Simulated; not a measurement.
NbAs (NbAs type, space group I4_1md)

```xyz
4
Lattice="-1.7290 1.7290 5.8822 1.7290 -1.7290 5.8822 1.7290 1.7290 -5.8822" Properties=species:S:1:pos:R:3 pbc="T T T"
Nb     0.0000     0.0000    11.7539
Nb     0.0000     1.7290     2.9306
As     0.0000     0.0000     4.9044
As     1.7290     0.0000     1.9633
```

Equation-of-state scan: isotropic scaling of the cell above, V₀ being its volume. The atoms relax within the cell's symmetry.

Computed with r2SCAN (plane waves to 500 eV, PAW, scalar-relativistic). k mesh 19×19×19 (Γ-centred), Fermi-Dirac smearing 0.05 eV. Stress and pressure are positive under compression. At this level the bands of NbAs touch or barely overlap. NbAs is run without spin polarisation. NbAs was relaxed with its symmetry unable to fall. Relaxed NbAs has the space group of a phase filed in the COD or a table of measured cells, and wasn't matched to it further.

At one point of the scan the stress tensor (GPa) is:

```
   -9.8      0.0      0.0
    0.0     -9.8      0.0
    0.0      0.0     -8.4
```

Problem. Which point is it?
A) V/V₀ = 1.064
B) V/V₀ = 1.032
C) V/V₀ = 1.128
D) V/V₀ = 1.096

Solution. A, V/V₀ = 1.064

(A scan under strain: stresses follow from slopes of the energy per volume, elastic moduli from its curvatures.)
